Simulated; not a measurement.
TiPbO3:
```
TiPbO3
1.0
    3.93505     0.00000     0.00000
    0.00000     3.93505     0.00000
    0.00000     0.00000     3.93505
Pb Ti O
1 1 3
Direct
  0.00000   0.00000   0.00000
  0.50000   0.50000   0.50000
  0.00000   0.50000   0.50000
  0.50000   0.50000   0.00000
  0.50000   0.00000   0.50000
```

Relaxed with r²SCAN. Special points in fractions of this cell's reciprocal vectors: Γ (0.000, 0.000, 0.000); X (0.000, 0.500, 0.000); M (0.500, 0.500, 0.000); R (0.500, 0.500, 0.500).

List the band energies nearest the valence-band maximum at these points for r²SCAN with spin–orbit coupling in a plane-wave PAW code.

In eV from the valence-band maximum; about four levels below and three above (degenerate sets whole), none deeper than 8.9 eV; points with the same levels are listed once.

| k | below | above |
|---|---|---|
| Γ | -1.11 -1.11 -1.11 -1.11 | 1.88 1.88 1.88 1.88 |
| X | -1.11 -1.11 0.00 0.00 | 1.90 1.90 2.83 2.83 |
| M | -1.51 -1.51 -0.46 -0.46 | 3.57 3.57 3.59 3.59 |
| R | -0.50 -0.50 -0.50 -0.50 | 3.71 3.71 3.97 3.97 3.97 3.97 |

Space group Pm-3m (cubic perovskite). This is a known high-temperature phase of the composition, computed here at zero pressure and temperature. The cell was relaxed with r²SCAN under the symmetry of its start. At this level the phase is dynamically unstable (imaginary phonons). The run is not spin-polarised.

Potentials: the later of the program's two PAW sets.
